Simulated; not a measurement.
Input file for the program:

Input:
```yaml
crystal:
  lattice:
    - [2.9612798038, 0.0, 0.0]
    - [-1.4806399019, 2.5645435378, 0.0]
    - [0.0, 0.0, 2.8824073584]
  atoms:
    - { symbol: Nb, position: [0.6666666667, 0.3333333333, 0.5] }
    - { symbol: N, position: [0.3333333333, 0.6666666667, 0.0] }
kpoints:
  mp_grid: { grid: [16, 16, 14] }
hamiltonian:
  xc: pbe
  pseudopotentials: { kind: paw }
scf:
  occupations: { method: fermi_dirac, width: 0.1 }
phonons:
  method: dfpt
  response_accuracy: low
  eigenvectors: true
  rigid_motions: translations
```

Output (shortened):

```
Pseudopotential: Nb, paw, valence charge 13
Pseudopotential: N, paw, valence charge 5
Functional definition: PBE
Crystal: 2 atoms, lattice volume = 21.890 Å³
Basis set: ecut = 420 eV, 405 PW (Γ), exchange–correlation on 40×40×40 points (8 copies of the dense FFT grid, shifted against one another)
Bands: 13, of which v1, the nominal top of the filled ones, is band 9 counted from 1 (8 counted from 0)
Symmetry: 12 space group operations
k-points: 584 of 3584 (irreducible under 4 space group operations, time reversal used)
SCF iter   1: F=—  HF=-4938.565011 eV  |F-HF|=—  |Δ(HF+E_count)|=         —  Δρ=7.77e-3  dr2=4.01e-3  ethr=1.77e-3  ⟨swp⟩=5.0  Hψ=37373  notcnv=0
preconditioner: auto → none
SCF iter   2: F=—  HF=-4938.566359 eV  |F-HF|=—  |Δ(HF+E_count)|=   1.35e-3  Δρ=4.52e-3  dr2=1.53e-3  ethr=2.23e-5  ⟨swp⟩=2.0  Hψ=14002  notcnv=0
SCF iter   3: F=—  HF=-4938.567107 eV  |F-HF|=—  |Δ(HF+E_count)|=   7.47e-4  Δρ=3.86e-4  dr2=1.82e-5  ethr=8.52e-6  ⟨swp⟩=2.2  Hψ=11379  notcnv=0
SCF iter   4: F=—  HF=-4938.567106 eV  |F-HF|=—  |Δ(HF+E_count)|=   9.71e-7  Δρ=7.28e-5  dr2=4.73e-7  ethr=1.01e-7  ⟨swp⟩=2.0  Hψ=12309  notcnv=0
SCF iter   5: F=—  HF=-4938.567106 eV  |F-HF|=—  |Δ(HF+E_count)|=   4.97e-7  Δρ=1.69e-5  dr2=3.09e-8  ethr=2.63e-9  ⟨swp⟩=2.0  Hψ=10525  notcnv=0
SCF iter   6: F=—  HF=-4938.567106 eV  |F-HF|=—  |Δ(HF+E_count)|=   1.37e-8  Δρ=3.61e-6  dr2=1.67e-9  ethr=1.72e-10  ⟨swp⟩=2.3  Hψ=11249  notcnv=0
SCF iter   7: F=—  HF=-4938.567106 eV  |F-HF|=—  |Δ(HF+E_count)|=  3.47e-10  Δρ=3.72e-7  dr2=1.51e-11  ethr=9.29e-12  ⟨swp⟩=2.0  Hψ=12769  notcnv=0
SCF iter   8: F=-4938.567106 eV  HF=-4938.567106 eV  |F-HF|=0.00e0  |Δ(HF+E_count)|=  7.28e-12  Δρ=9.85e-8  dr2=1.31e-12  ethr=1.00e-12  ⟨swp⟩=5.2  Hψ=28851  notcnv=0
SCF 1 converged in 8 iterations: F = -4938.567106 eV  dr2 = 1.31e-12
DFPT response loops at Γ: preconditioner auto → Kerker (q_TF=auto, 2.641 Å⁻¹) (partly filled bands, converged f_vac=0.000) …
SCF converged after 8 iterations
Free energy (F): -4938.567106 eV
Harris-Foulkes:  -4938.567106 eV  (|F-HF|=0.00e0)
Internal energy: -4938.558945 eV  (E = F + TS)
E sigma→0 (E₀):  -4938.563026 eV
Entropy (-TS):   -0.008161 eV (-4.080 meV/atom)
Fermi energy:    18.885109 eV
--- Per-component energies (eV) ---
  E_band       = -24.047752
  E_kinetic    = 526.729133
  E_local      = -755.990145  (includes V_loc(G=0)·N_el)
  E_nonlocal   = 162.970599
  E_hartree    = 229.431044
  E_xc         = -236.966862
  E_vxc        = -291.220205  (∫ρ·V_xc dr)
  E_paw        = -3199.748695  (= ΣΔE_a)
  E_vpaw       = -125.399302  (= ΣTr[D̂ρ^β])
  E_aug_tail   = 0.000099  (compensation charges beyond the density's cutoff)
  E_ewald      = -1664.984118
  E_smearing   = -0.008161  (= −TS)
  E_closure    = 0.000000  (closes the sum)
  Σ components = -4938.567106   (vs F -4938.567106, Δ=0.00e0)
  [band-id]    e_kinetic+e_local+e_nonlocal+2·e_hartree+e_vxc+e_vpaw+e_augmentation_tail = -24.047733   (vs E_band -24.047752, Δ=1.86e-5)
--- Band table (eV; the first three rows and the last of 584) ---
  k-point 0: bands = ["-36.6603", "-12.3921", "-12.1819", "-12.1819", "2.2667", "14.6660", "14.6660", "15.0918", "16.5208", "22.0265", "22.0265", "22.2051", "22.2051"]
  k-point 1: bands = ["-36.6550", "-12.4506", "-12.1772", "-12.1772", "2.3622", "14.7057", "14.7057", "14.8381", "16.7333", "21.3003", "21.3003", "22.3583", "22.7645"]
  k-point 2: bands = ["-36.6399", "-12.6114", "-12.1640", "-12.1640", "2.6332", "14.2118", "14.8183", "14.8183", "17.2936", "20.4700", "20.4700", "22.7714", "23.0977"]
  k-point 583: bands = ["-36.4057", "-13.1565", "-12.9147", "-12.5185", "3.7438", "11.8425", "12.7817", "15.3716", "18.1440", "22.3108", "23.1865", "23.7125", "25.3451"]
--- Phonons (Γ-DFPT): 4 representative perturbations + reference, on 584 of 3584 k-points (Σ response iterations 12) ---
  ASR residual: 1.766e-4 → 0.000e0 eV/Å²; symmetrization residual: 7.896e-6 eV/Å²
  ASR residual per site (eV/Å²): 1.77e-4 5.62e-5
  Γ frequencies (cm⁻¹): 0.00 0.00 0.00 506.43 506.43 519.78
  non-analytic LO–TO correction: not included (Born effective charges unavailable; polar crystals: no LO–TO splitting at Γ)
```

Cost: very roughly 70 core-seconds on shared cores.

Space group P-6m2. The first step of the workflow began from a Materials Project structure, measured or hypothetical; the Crystallography Open Database files this formula in space group No. 187, but the cells were not matched. It is not the phase usual at ambient conditions (space group No. 225). The cell was relaxed with PBE under the symmetry of its start; of distortions, only those at the zone centre were tested. No spin polarisation was allowed. As this level gives no gap, phonon frequencies hold no LO–TO term and depend on the k-mesh and smearing (Fermi–Dirac, 0.1 eV here). Spin–orbit coupling is left out wherever it is not named.

Potentials: the later of the program's two PAW sets.

The program is a plane-wave DFT code.
